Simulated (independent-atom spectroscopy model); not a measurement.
Model calculation of the specular X-ray reflectivity by Parratt recursion with Névot-Croce roughness and Henke factors; no beam divergence or background; θ is the grazing angle of incidence, not 2θ. Photon energy 17479.3 eV (λ = 0.7093 Å).

Q: A film of TaN lies on GaN (density 6.15 g/cm³, roughness 0.5 nm). What thickness, density and surface roughness give this curve?

(θ (°), log₁₀ R): (0.100, -0.04), (0.150, -0.07), (0.200, -0.21), (0.250, -0.53), (0.300, -1.28), (0.350, -2.21), (0.400, -1.92), (0.450, -1.98), (0.500, -2.37), (0.550, -3.00), (0.600, -2.99), (0.650, -2.81), (0.700, -2.91), (0.750, -3.24), (0.800, -3.61), (0.850, -3.57), (0.900, -3.47), (0.950, -3.56), (1.000, -3.80), (1.050, -4.02), (1.100, -4.02), (1.150, -3.99), (1.200, -4.06), (1.250, -4.21), (1.300, -4.35), (1.350, -4.39), (1.400, -4.40), (1.450, -4.46), (1.500, -4.56), (1.550, -4.65), (1.600, -4.70), (1.650, -4.74), (1.700, -4.79), (1.750, -4.86), (1.800, -4.93), (1.850, -4.98), (1.900, -5.03), (1.950, -5.08), (2.000, -5.13), (2.050, -5.19), (2.100, -5.24), (2.150, -5.29), (2.200, -5.34), (2.250, -5.39), (2.300, -5.43), (2.350, -5.48), (2.400, -5.53), (2.450, -5.57), (2.500, -5.62), (2.550, -5.66), (2.600, -5.71), (2.650, -5.75), (2.700, -5.80), (2.750, -5.84), (2.800, -5.88), (2.850, -5.92), (2.900, -5.97), (2.950, -6.01), (3.000, -6.05), (3.050, -6.09)

A: The curve was made with thickness 7.88 nm, density 14.24 g/cm³ and roughness 0.1 nm. In a fit the fringe spacing fixes the thickness, the fringe contrast, and the critical angle where the film's is the higher one, the density, and the decay at high angle the roughness. Three successive clear minima on this grid, from 0.55° to 1.1°, give λ/(2Δsin θ) ≈ 7.4 nm without a refraction correction.
